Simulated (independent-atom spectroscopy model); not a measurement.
Simulated microprobe data: single-scattering Monte Carlo (8000 tracks, Dirac elastic cross sections, Joy-Luo stopping), k-ratios against notional pure-element standards, absorption on the way out, no fluorescence or Coster-Kronig feeding. H to Be give no line.

Question: At 15 keV and take-off angle 40° a compound of density 7.88 g/cm³ gives the k-ratios Ho Lα 0.514, Mn Kα 0.209, Ga Lα 0.186. It holds only these elements. What is its simplest formula?

Answer: The composition follows by iterating the matrix correction: HoMnGa, with mass fractions Ho 57.0 %, Mn 19.0 %, Ga 24.1 %. The matrix corrections, mass fraction over k-ratio, are Ho 1.11, Mn 0.91, Ga 1.29; the escaping fractions of the generated X-rays are Ho 0.96, Mn 0.96, Ga 0.51.

Run: 0.62 s of CPU time on 1 thread of Intel(R) Xeon(R) Processor @ 2.60GHz (shared host), peak memory 0.87 GiB. The time includes the standards where they had not yet been cached.
